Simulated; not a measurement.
**EuZn: computed property card**

EuZn:
```
CELL_PARAMETERS angstrom
      3.72343     0.00000     0.00000
      0.00000     3.72343     0.00000
      0.00000     0.00000     7.45366
ATOMIC_POSITIONS crystal
  Eu 0.00000 0.00000 0.00000
  Zn 0.50000 0.50000 0.25000
  Eu 0.00000 0.00000 0.50000
  Zn 0.50000 0.50000 0.75000
```
The run is spin-polarised; directions of the spins, atom by atom: ↑ 0 ↓ 0.

CsCl type, space group Pm-3m (No. 221) without the spin order. The antiferromagnetic order doubles the cell along c and makes it slightly tetragonal (P4/mmm, No. 123): a = b = 3.723 Å, c = 7.454 Å, α = β = γ = 90.00°.

Method: r²SCAN in a plane-wave PAW code. The cell and atoms are relaxed at this level. Other levels are named where they apply.

Cell and energy:

```
Property                                                       Value
-----------------------------------------------------  -------------
Volume per atom                                             25.83 Å³
Density                                                   6.99 g/cm³
Formation energy from the elements (no fitted shifts)  -0.27 eV/atom
```

Electronic structure:

```
Property                                                                    Result
------------------------------------  --------------------------------------------
Electronic character                                             metallic (no gap)
Density of states at the Fermi level  0.77 states/eV per atom (mean over ±0.08 eV)
```

Magnetism:

```
Property                   Result
--------------  -----------------
Magnetic order  antiferromagnetic
Net moment       0.00 μB per atom
```

The first step of the workflow began from a Materials Project structure, measured or hypothetical; the Crystallography Open Database files this formula in space group No. 221, but the cells were not matched. Its standing as an ambient phase is unchecked. The r²SCAN relaxation kept the symmetry of its start, as lowered by the spin order; whether a distortion lowers the energy is not shown. Magnetic state: antiferromagnetic, chosen from 3 collinear starts compared on coarse meshes (ties went to the first, and starts can fall back to one state), not a proven ground state. Caveat: open 4f shells can settle in a state that is not the lowest. Other orbital occupations within this spin state were not tried. No Hubbard U is applied. Point labels and valley counts follow the cell and symmetry of the run, lower than the named group. The references for the formation energy are ferromagnetic hcp Eu, which is not the standard bcc phase, and hcp Zn. Scalar-relativistic: spin–orbit coupling is off unless named, which matters more the heavier the elements.

Potentials: the later of the program's two PAW sets.
